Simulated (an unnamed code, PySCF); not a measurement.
**Data sheet of ClTe (SMILES Cl[Te], multiplicity 2)**

**Molecular properties.** Dipole moment: 1.66 D (CAM-B3LYP/def2-TZVPD, PySCF) [1]. Dipole moment: 1.30 D (PBE/def2-TZVPD, PySCF) [1]. Dipole moment: 1.53 D (PBE0/def2-TZVPD, PySCF) [1]. Mean static polarisability: 54.2 bohr³ (CAM-B3LYP/def2-TZVPD, PySCF) [1]. Mean static polarisability: 57.1 bohr³ (PBE/def2-TZVPD, PySCF) [1]. Atomisation energy: 63.9 kcal/mol (CCSD(T)/CBS(def2-TZVPP,def2-QZVPP) + [CCSDT(Q) - CCSD(T)]/def2-TZVPP + [CCSDTQ - CCSDT(Q)]/def2-SVP, the unnamed code) [2]. Atomisation energy De: 265.4 kJ/mol (CCSD(T)/CBS(def2-TZVPPD,def2-QZVPPD), the unnamed code) [3]. Vertical electron affinity (to the singlet; negative means unbound): 2.56 eV (CCSD(T)/CBS(def2-TZVPPD,def2-QZVPPD), the unnamed code) [3].

[1] gas phase, geometry B3LYP-D3(BJ)/def2-TZVP. [2] electronic, to ground-state atoms. No spin-orbit coupling. [3] geometry B3LYP-D3(BJ)/def2-TZVP (unnamed code). Frozen core, no spin-orbit coupling.

Levels differ between rows, so values are not all on one footing.
